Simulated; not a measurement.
CrGe$_{2}$N$_{4}$:
```yaml
crystal:
  lattice:
    - [2.96399, 0.00000, 0.00000]
    - [-1.48200, 2.56689, 0.00000]
    - [0.00000, 0.00000, 41.00000]
  atoms:
    - { symbol: N, position: [0.33333, 0.66667, 0.41083] }
    - { symbol: Ge, position: [0.66667, 0.33333, 0.42682] }
    - { symbol: N, position: [0.66667, 0.33333, 0.47261] }
    - { symbol: Cr, position: [0.00000, 0.00000, 0.50000] }
    - { symbol: N, position: [0.66667, 0.33333, 0.52739] }
    - { symbol: Ge, position: [0.66667, 0.33333, 0.57318] }
    - { symbol: N, position: [0.33333, 0.66667, 0.58917] }
```
The layer is periodic in x and y and isolated along z.

In-plane strain on the PBE-relaxed layer, atoms relaxed; the unnamed program at the PBE level (PAW). Strained cells keep their symmetry and size, so buckling under compression is not allowed; words on stability below refer to the unstrained layer.

```csv
strain x / y (%),ΔE (meV/atom),tension xx (N/m),tension yy (N/m),thickness (Å)
-4 / -4,63.0,-25.06,-25.06,7.49
-2 / -2,15.2,-11.64,-11.64,7.40
-1 / 0,1.4,-4.18,-1.33,7.33
0 / 0,0.0,-0.01,-0.01,7.31
1 / 0,1.4,3.96,1.30,7.29
2 / 2,14.0,9.90,9.90,7.24
4 / 4,53.8,18.20,18.20,7.17
```

Space group P-6m2 (MA2Z4 (prismatic core, outer Z over the empty site)-type). The layer was typed in or built on a layer type; whether it exists free-standing was not checked. Symmetry was held in the PBE relaxation; its stability against distortions is not shown here. The workflow began spin-polarised and lost its moments. The cell computed holds one magnetic atom, so no antiferromagnetic order was within reach.

Potentials: the later of the program's two PAW sets.
